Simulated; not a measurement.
A starting guess for WC₂:

```xyz
6
Lattice="2.9000 0.0000 0.0000 -1.4500 2.5115 0.0000 0.0000 0.0000 12.0000" Properties=species:S:1:pos:R:3 pbc="T T T"
W      0.0000     1.6743     3.0000
W      1.4500     0.8372     9.0000
C      0.0000     1.6743    10.3608
C      1.4500     0.8372     4.3608
C      1.4500     0.8372     1.6392
C      0.0000     1.6743     7.6392
```

Question: What pressure and largest force component does the unnamed program at the PBE+D3(BJ) level (PAW) find here?

Answer: -6.4 GPa and 3.13 eV/Å.

Question: Cell and atoms are relaxed under the start's symmetry. What changes?

Answer: The volume shrinks by 3.7 % and the energy changes by -734 meV/atom; space group P6_3/mmc. Structure at the end of this first relaxation, on a coarse k-mesh:
```xyz
6
Lattice="3.2599 0.0000 0.0000 -1.6299 2.8231 0.0000 0.0000 0.0000 9.1417" Properties=species:S:1:pos:R:3 pbc="T T T"
W      0.0000     1.8821     2.2854
W      1.6299     0.9410     6.8563
C      0.0000     1.8821     7.7057
C      1.6299     0.9410     3.1348
C      1.6299     0.9410     1.4360
C      0.0000     1.8821     6.0069
```

The start of the workflow was typed in or built on a structure type; neither database checked (COD, Materials Project) lists it. Its standing as an ambient phase is unchecked. The PBE+D3(BJ) relaxation kept the symmetry of its start; its stability against distortions is not shown here. No spin polarisation was allowed. Its formation energy is positive at this level, so the cell may be metastable or incomplete. Spin–orbit coupling is left out wherever it is not named.

Potentials: the earlier of the program's two PAW sets.
